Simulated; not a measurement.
SnSe:
```yaml
crystal:
  lattice:
    - [1.93722, -5.79098, 0.00000]
    - [1.93722, 5.79098, 0.00000]
    - [0.00000, 0.00000, 6.04928]
  atoms:
    - { symbol: Sn, position: [0.15574, 0.84426, 0.25000] }
    - { symbol: Sn, position: [0.84426, 0.15574, 0.75000] }
    - { symbol: Se, position: [0.81884, 0.18116, 0.25000] }
    - { symbol: Se, position: [0.18116, 0.81884, 0.75000] }
```

This is the r²SCAN+D4-relaxed structure. Tensor components refer to the Cartesian frame of this cell.

Q: All from r²SCAN+D4 in a plane-wave PAW code, unless another level is named. Give the bulk modulus (Birch–Murnaghan fit).

A: 16.1 GPa.

Q: Give the highest zone-centre frequency (without LO–TO term).

A: 203 cm⁻¹.

Q: Predict the elastic constants (relaxed ions, GPa).

A: C11 = 49.3, C22 = 18.6, C33 = 69.6, C12 = 6.9, C13 = 7.3, C23 = 4.3, C44 = -4.0, C55 = 11.9, C66 = -3.5.

Space group Cmcm. This is a known high-temperature phase of the composition, computed here at zero pressure and temperature. Symmetry was held in the r²SCAN+D4 relaxation. At this level the phase is dynamically unstable (imaginary phonons). Spin–orbit coupling is left out wherever it is not named.

Potentials: the later of the program's two PAW sets.
